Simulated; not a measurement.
Cd$_{2}$SeS in space group P3m1 (No. 156; Cd on 1a, Cd on 1b, Se on 1b, S on 1a) at seven volumes, DFT-r²SCAN with PAW potentials, shape and atoms relaxed at each. One row is withheld.

```tsv
V (Å³/atom)	P (GPa)	gap on the k-mesh (eV)
24.650	6.45	1.42
25.462	3.94	1.35
26.275	1.81	1.28
27.087	0.00	1.22
27.900	-1.53	1.15
28.713	-2.83	1.09
29.525	?	?
```

### Question
Fit the shown pressures and predict the withheld one.

### Answer
P = (3/2)B₀(x^(7/2) − x^(5/2))[1 + (3/4)(B′ − 4)(x − 1)] with x = (V₀/V)^(2/3). Least squares on the six rows gives V₀ = 27.089 Å³/atom, B₀ = 55.4 GPa, B′ = 4.46. At V = 29.525, x = 0.9442 and P = -3.94 GPa. The run itself gave -3.93 GPa.

### Question
Do the same for the gap.

### Answer
A parabola in y = ln(V/V₀) gives E_g = 1.22 + (-2.2)y + (0)y² eV; at y = 0.0861 that is 1.03 eV. The run gave 1.02 eV.

The workflow started from a Materials Project entry (that database holds measured and hypothetical structures alike); the Crystallography Open Database copy checked does not list it. Its standing as an ambient phase is unchecked. The r²SCAN relaxation kept the symmetry of its start; its stability against distortions is not shown here. Spin–orbit coupling is left out wherever it is not named.

Potentials: the later of the program's two PAW sets.
